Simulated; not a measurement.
# Structure relaxation, CrCuO2

The start is a generated cell, CrCuO2 placed in the alpha-NaFeO2 structure type. Cell shape, volume and atoms are optimised at zero target pressure with PBEsol (plane waves to 420 eV, PAW, scalar-relativistic). The first steps use a coarse 9×9×9 k-mesh.

Initial structure:
```
CELL_PARAMETERS angstrom
      1.41756     0.81843     5.14627
     -1.41756     0.81843     5.14627
      0.00000    -1.63685     5.14627
ATOMIC_POSITIONS crystal
  Cr 0.00000 0.00000 0.00000
  Cu 0.50000 0.50000 0.50000
  O  0.26670 0.26670 0.26670
  O  0.73330 0.73330 0.73330
```
Spin-polarised start, with parallel moments on Cr.

### Question
How large is the pressure on the unrelaxed cell, and of which sign?

### Answer
+19.1 GPa (positive: the cell is compressed).

### Question
How do the shortest distances between atoms change?

### Answer
The closest pairs of elements (up to four, under 3.6 Å), start → end: Cr–O 1.93 → 1.99 Å; Cu–O 2.25 → 2.28 Å; O–O 2.63 → 2.69 Å; Cr–Cr 2.84 → 2.94 Å.

### Question
What band gap does the relaxed structure have at this level?

### Answer
0.59 eV, indirect (valence top at k = (0.2308, 0.2308, -0.4615), conduction bottom at k = (0.2308, 0.2308, 0.4615)) (no spin-orbit coupling).

### Question
What magnetic moments remain?

### Answer
Net 0.75 μB/atom, ferromagnetic.

### Question
What does it relax into? Give the structure.

### Answer

```cif
data_Cr3Cu3O6
_chemical_formula_sum 'Cr3 Cu3 O6'
_space_group_name_H-M_alt 'R-3m :H'
_space_group_IT_number 166
_space_group_name_Hall '-R 3 2"'
_cell_length_a 2.94136
_cell_length_b 2.94136
_cell_length_c 15.40769
_cell_angle_alpha 90.000
_cell_angle_beta 90.000
_cell_angle_gamma 120.000
loop_
_atom_site_label
_atom_site_type_symbol
_atom_site_symmetry_multiplicity
_atom_site_Wyckoff_symbol
_atom_site_fract_x
_atom_site_fract_y
_atom_site_fract_z
_atom_site_occupancy
Cr1 Cr 3 a 0.00000 0.00000 0.00000 1
Cu1 Cu 3 b 0.00000 0.00000 0.50000 1
O1 O 6 c 0.00000 0.00000 0.26564 1
```
(The calculation used a cell of 4 atoms; values per cell refer to that cell.)

The space group stays R-3m (No. 166) (the run could not lower it); the end is AFLOW prototype ABC2_hR4_166_a_b_c (F5_1, as in NaCrS2), with 4 atoms in the primitive magnetic cell. Final values are on a 13×13×13 k-mesh of the relaxed cell. Spin state reached: ferromagnetic (net 0.75 μB/atom), from parallel starting moments; other spin orders were not run from this start. No Hubbard U is applied.

The run could not lose the symmetry of its start.

The first start was generated by placing the elements on the sites of a structure type. A measured structure of CrCuO2 has the same space group, R-3m (No. 166); the sites were not compared with it.
